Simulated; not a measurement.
YbBPd3 (cubic perovskite, Pm-3m) under volume change, r²SCAN (plane waves, PAW), scaled uniformly.

```tsv
V (Å³/atom)	E − E(relaxed) (meV/atom)	P (GPa)
14.210	67.7	16.90
14.678	28.2	10.26
15.147	6.6	4.68
15.615	0.0	0.00
16.084	5.9	-3.93
16.552	22.3	-7.22
17.021	47.6	-9.98
```

What does a third-order Birch–Murnaghan fit give for V₀, B₀ and B′?

V₀ = 15.62 Å³/atom, B₀ = 143 GPa, B′ = 4.8.

The workflow started from an entry of the Crystallography Open Database (COD). Its standing as an ambient phase is unchecked. The measured cell filed there has 13.66 Å³/atom, smaller than every volume in the table, so V₀ is far too large against it and B₀ and B′ belong to this expanded state. The run leaves about 13.7 electrons in the Yb 4f shell, close to divalent Yb; whether a trivalent state or a boron content below the full one explains the smaller measured cell was not tested. The cell was relaxed with r²SCAN under the symmetry of its start; its stability against distortions is not shown here. The final state is ferromagnetic, the only order run, not a proven ground state. Caveat: open 4f shells can settle in a state that is not the lowest. Other orbital occupations within this spin state were not tried. No Hubbard U is applied. Scalar-relativistic: spin–orbit coupling is off unless named, which matters more the heavier the elements.

Potentials: the later of the program's two PAW sets.
